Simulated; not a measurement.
# Electric field gradients in NaYPd₆O₈

The cell is a computed structure from the Materials Project (it need not be an observed phase), atoms as given.

Space group Pm-3 (No. 200); a = 5.8318 Å.

```csv
site,Wyckoff,site symmetry,x,y,z
Na,1b,m-3.,0.5000,0.5000,0.5000
Y,1a,m-3.,0.0000,0.0000,0.0000
Pd,6f,mm2..,0.2518,0.0000,0.5000
O,8i,.3.,0.2419,0.2419,0.2419
```

One atom of each set is listed.

Method: Kohn–Sham DFT, r2SCAN, plane waves and PAW, scalar-relativistic, 500 eV cutoff, Γ-centred 6×6×6 k-points, Fermi–Dirac smearing 0.05 eV.

V_zz is the principal component of the electric field gradient with the largest magnitude, η = (V_xx − V_yy)/V_zz and C_Q = eQV_zz/h.

23Na: I = 3/2, Q = 104.0 mb; Pd-105: I = 5/2, Q = 660.0 mb; O-17: I = 5/2, Q = -25.58 mb. Nuclear quadrupole moments: year-2017 set (Pyykkö).

Question: What field gradients does the calculation give at each kind of site?

Answer: 

| site | atoms | first shell | V_zz (10²¹ V/m²) | η | C_Q (MHz) |
| --- | --- | --- | --- | --- | --- |
| Na | 1 | 8 O at 2.61 Å | 0.00 | – | 0 |
| Y | 1 | 8 O at 2.44 Å | 0.00 | – | – |
| Pd | 6 | 4 O at 2.06 Å | -10.29 | 0.01 | -164 |
| O | 8 | 3 Pd at 2.06 Å, 1 Y at 2.44 Å; also 1 Na at 2.61 Å | -11.96 | 0.00 | 7.40 |

An axis of threefold or higher order runs through O, so V_zz lies along it and η is zero. Na and Y sit on a cubic site, where every gradient vanishes.

Y has no stable isotope with a ground-state quadrupole moment in the table, so no C_Q is given.

At this cell the r2SCAN pressure is -7 GPa, so with r2SCAN the cell would shrink if it were relaxed. The entry's cell may itself be off. The run finds no gap above 0.1 eV (a metal, or nearly one), so the gradients can move by 10 % or more with the k-mesh. Without spin–orbit coupling (the program notes it for Pd and Y) the gradients can shift by some per cent, and by up to a factor of two, as the program warns. With these PAW files V_zz is typically within 2 to 3 % of all-electron values, but misses above 10 % occur on Pd. Semilocal functionals make gaps too small and can close them, so the real compound need not be a metal.

The run behind this (16 atoms in its input) took 79 s (wall time) on one thread of Arm Neoverse V2. The command was `dft run input.yaml --threads 1 --pin off --max-ram 2560MiB --backend cpu --events-out ev --progress --plain --runs-dir out`. The host was shared, and the program was a development build.
